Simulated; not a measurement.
Ca2In under compression: one row to predict

The cell was found from a structure generator's guess, not taken from experiment.

Theory: DFT PBE, scalar-relativistic, plane waves, PAW. The final run on the 6-atom cell used 420 eV, a Γ-centred 8×8×4 mesh, 0.10 eV smearing and no spin polarisation.

```cif
data_structure
_symmetry_space_group_name_H-M 'P 1'
_symmetry_Int_Tables_number 1
_cell_length_a 4.7974
_cell_length_b 4.7974
_cell_length_c 8.9252
_cell_angle_alpha 90.000
_cell_angle_beta 90.000
_cell_angle_gamma 90.000
_cell_volume 205.42
loop_
_atom_site_label
_atom_site_type_symbol
_atom_site_fract_x
_atom_site_fract_y
_atom_site_fract_z
_atom_site_occupancy
Ca1 Ca 0.00000 0.50000 0.36873 1
Ca2 Ca 0.50000 0.00000 0.63127 1
Ca3 Ca 0.00000 0.00000 0.00000 1
Ca4 Ca 0.50000 0.50000 0.00000 1
In1 In 0.00000 0.50000 0.74111 1
In2 In 0.50000 0.00000 0.25889 1
```

The cell was set to several volumes, with shape and atoms relaxed at each where symmetry leaves them free. Pressure is positive in compression, and energies count from the lowest row. No row has a gap on its mesh.

| row | V (Å³/atom) | P (GPa) | ΔE (meV/atom) |
| --- | --- | --- | --- |
| 1 | 30.128 | 4.12 | 47.3 |
| 2 | 31.155 | ? | ? |
| 3 | 32.182 | 1.79 | 10.6 |
| 4 | 33.209 | 0.81 | 2.4 |
| 5 | 34.236 | 0.00 | 0.0 |
| 6 | 35.263 | -0.72 | 2.4 |
| 7 | 36.290 | -1.30 | 9.0 |
| 8 | 37.660 | -1.98 | 23.2 |

Question: Find B = −V·ΔP/ΔV from rows 4 and 6 and from rows 1 and 3, and from the two its slope B′ and its value B0 at zero pressure.

Answer: Rows 4 and 6 give −(33.209 + 35.263)/2 × (-0.72 − (0.81))/(35.263 − 33.209) = 25.5 GPa at a mean pressure of 0.05 GPa. Rows 1 and 3 give −(30.128 + 32.182)/2 × (1.79 − (4.12))/(32.182 − 30.128) = 35.3 GPa at a mean pressure of 2.96 GPa. So B′ = (35.3 − 25.5)/(2.96 − (0.05)) = 3.37 and B0 = 25.5 − 3.37 × (0.05) = 25.3 GPa. A third-order Birch–Murnaghan fit to all the energies gives B0 = 25.2 GPa and B′ = 3.9.

Question: Estimate the pressure and energy of row 2.

Answer: From row 5, V0 = 34.236 × (1 + (0.00)/25.3) = 34.236 Å³/atom. Murnaghan's form P = (B0/B′)·[(V0/V)^B′ − 1] gives (25.3/3.37) × [(34.236/31.155)^3.37 − 1] = 2.81 GPa; the computed pressure is 2.85 GPa, so the estimate is off by -0.04 GPa. The work of compression from row 3, with the mean of the two pressures, gives ΔE = 10.6 + (2.81 + 1.79)/2 × (32.182 − 31.155)/160.2 × 1000 = 25.3 meV/atom (1 eV/Å³ = 160.2 GPa); the computed value is 25.1 meV/atom.

All volumes keep the k mesh of the relaxed cell. A later test with randomly moved atoms came back to the same energy, though modes that don't fit the test's cell weren't probed.

Wall times with 6 atoms in the input, where recorded: PBE cell relaxation (2 runs), 48 s to 2 min each; PBE fixed-volume relaxation (7 runs), 67 s to 2.2 min each. They ran on one thread of Intel Xeon Platinum 8259CL (Skylake/Cascade Lake). Launch command: `dft run input.yaml --threads 1 --pin off --max-ram 2560MiB --backend cpu --events-out ev --progress --plain --runs-dir out`. Each time covers all that its run computed. The hosts were shared with other jobs. The program was a development build.
